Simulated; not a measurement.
**Substitution series in the rock salt structure**

A comparison from first-principles data. All rows share the structure (rock salt) and keep N fixed, while the element on the remaining site is varied. Ratios to the reference expose how stiffness follows bond length.

The reference row is TiN.

### Data

Levels of theory: bond length, volume per atom: PBEsol, relaxed cell; bulk modulus, shear modulus: PBEsol, elastic tensor, Hill average; gap: PBEsol.

Working rules: ln(d/d_ref), a natural logarithm; ln(K/K_ref), a natural logarithm; relative value = row/reference.

| crystal | shortest bond (Å) | V (Å³/atom) | K (GPa) | G (GPa) | gap (eV) | ln(d/d_ref) | ln(K/K_ref) | K (relative) |
|---|---|---|---|---|---|---|---|---|
| TiN (rock salt), reference | 2.102 | 9.29 | 300 | 202 | 0.00 | 0.000 | 0.000 | 1.00 |
| LuN (rock salt) | 2.351 | 12.99 | 184 | 153 | 0.00 | 0.112 | −0.489 | 0.61 |
| ZrN (rock salt) | 2.276 | 11.79 | 269 | 162 | 0.00 | 0.080 | −0.109 | 0.90 |
| HfN (rock salt) | 2.251 | 11.40 | 284 | 167 | 0.00 | 0.068 | −0.055 | 0.95 |

Runs started from generated or typed cells of the structure named: TiN; ZrN; HfN. Whether these are the forms stable at ambient conditions was not checked: LuN (rock salt). No gap (0.00) means none at this level, which can close a small real gap. Spin–orbit coupling is left out unless named.

### Worked example

The steps for ZrN:

- ln(d/d_ref): ln(2.276/2.102) = 0.080
- ln(K/K_ref): ln(269/300) = −0.109
- relative bulk modulus: 269/300 = 0.90

### Result

By relative bulk modulus (highest first): TiN (1.00 ± 0.050) ≈ HfN (0.95 ± 0.047) ≈ ZrN (0.90 ± 0.045), LuN (rock salt) (0.61 ± 0.031). The ± follows from allowances picked for this note (bulk modulus 5 %), carried to first order and added in quadrature, each row's own inputs moving alone; ≈ joins neighbours closer than their two ± added in quadrature.

### Caveats

Members need not be the stable phase of their formula. Rows are a sample of the computed members of this series, without regard to agreement with measurement. Limits of the draw: no layered crystals, gaps over 0.2 eV where gaps are compared; for moduli and speeds, an anisotropy index under 2.5, no layered crystals. As a rule kept out of such tables: 4f compounds, open-shell compounds run without a Hubbard term, cells found unstable in the tests at hand, cells close to a higher symmetry, and runs set to a pressure or over 12 % in volume from the crystal's fullest run.
